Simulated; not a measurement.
The cell whose phonons are given is ω-Ti, the known high-pressure phase of titanium, here relaxed at zero pressure. The start was made by placing Ti on the sites of the ω structure type. The form stable at ambient conditions is hcp α-Ti (space group No. 194).

Phonons of a relaxed structure of Ti by density-functional perturbation theory (low response-accuracy setting, no LO–TO term) at Γ and zone-boundary points with q components 0 or ½ of the primitive reciprocal vectors. All values below come from PBEsol (plane waves to 420 eV, PAW, scalar-relativistic). Γ-centred k-mesh 12×12×18, Fermi–Dirac smearing 0.05 eV. The values are rounded to 5 cm⁻¹; in metals and narrow-gap cells they move by 10 % and more with mesh and smearing.

```
Ti
1.0
    4.51410     0.00000     0.00000
   -2.25705     3.90932     0.00000
    0.00000     0.00000     2.79889
Ti
3
Direct
  0.00000   0.00000   0.00000
  0.33333   0.66667   0.50000
  0.66667   0.33333   0.50000
```

Space group P6/mmm (No. 191).

```
q                  wavenumbers (cm⁻¹; i marks imaginary)
-----------  -------------------------------------------
Γ                   0 (×3), 140, 160 (×2), 190 (×2), 225
M (½, 0, 0)  100, 130, 135, 140, 175, 185, 210, 215, 225
A (0, 0, ½)  125 (×2), 130 (×2), 195 (×2), 245, 265, 295
L (½, 0, ½)  115, 170, 180, 195, 220, 250, 270, 295, 310
```

No instability shows at these points (nothing beyond 15i cm⁻¹, the threshold used here). Other wavevectors were not sampled, so this does not prove stability.

No spin polarisation in the result.
